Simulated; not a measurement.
Sc:
```
Sc
1.0
    3.27722     0.00000     0.00000
   -1.63861     2.83815     0.00000
    0.00000     0.00000     5.08199
Sc
2
Direct
  0.33333   0.66667   0.75000
  0.66667   0.33333   0.25000
```

Relaxed with PBEsol. Special points in fractions of this cell's reciprocal vectors: Γ (0.000, 0.000, 0.000); M (0.500, 0.000, 0.000); K (0.333, 0.333, 0.000); A (0.000, 0.000, 0.500); L (0.500, 0.000, 0.500); H (0.333, 0.333, 0.500).

List the band energies nearest the Fermi level at these points for DFT-PBEsol with PAW potentials.

In eV from the Fermi level; about four levels below and three above (degenerate sets whole), none deeper than 8.9 eV; points with the same levels are listed once.

| k | below | above |
|---|---|---|
| Γ | -5.20 -1.69 | 0.75 1.64 1.64 |
| M | -1.65 -1.11 -0.72 -0.33 | 1.35 1.37 1.96 |
| K | -0.73 -0.73 -0.63 -0.56 | 1.06 1.06 2.22 |
| A | -3.60 -3.60 | 1.02 1.02 1.54 1.54 1.54 1.54 |
| L | -1.54 -1.54 | 0.08 0.08 1.35 1.35 |
| H | -0.43 -0.43 -0.15 -0.15 | 0.30 0.30 2.49 2.49 |

Space group P6_3/mmc (hcp (Mg type)). The cell was relaxed with PBEsol under the symmetry of its start. The run is not spin-polarised.

Potentials: the earlier of the program's two PAW sets. The files were generated under PBE; for other functionals the program regenerates the frozen cores, and for LDA and PBEsol the local potential too.
